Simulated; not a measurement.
Given:

CaO:
```xyz
4
Lattice="4.1494 0.0000 0.0000 0.0000 4.1494 0.0000 0.0000 0.0000 3.2075" Properties=species:S:1:pos:R:3 pbc="T T T"
Ca     2.0747     0.0000     0.9152
Ca     0.0000     2.0747     2.2923
O      0.0000     0.0000     0.0000
O      2.0747     2.0747     0.0000
```

This is the PBEsol-relaxed structure.

**Question.** All from PBEsol (plane waves, PAW), unless another level is named. Estimate the band gap.

**Answer.** 3.28 eV (indirect).

**Question.** And the electron effective mass?

**Answer.** 0.44 mₑ (isotropic).

**Question.** And the valence-band maximum?

**Answer.** on the M–Γ line, 59 % of the way from M.

Space group P4/nmm. The start of the workflow was typed in or built on a structure type; neither database checked (COD, Materials Project) lists it. It is not the phase usual at ambient conditions (space group No. 225). Symmetry was held in the PBEsol relaxation. At this level the phase is dynamically unstable (imaginary phonons). The volume moved by -18 % from the start of the relaxation.

Potentials: the earlier of the program's two PAW sets. The files were generated under PBE; for other functionals the program regenerates the frozen cores, and for LDA and PBEsol the local potential too.
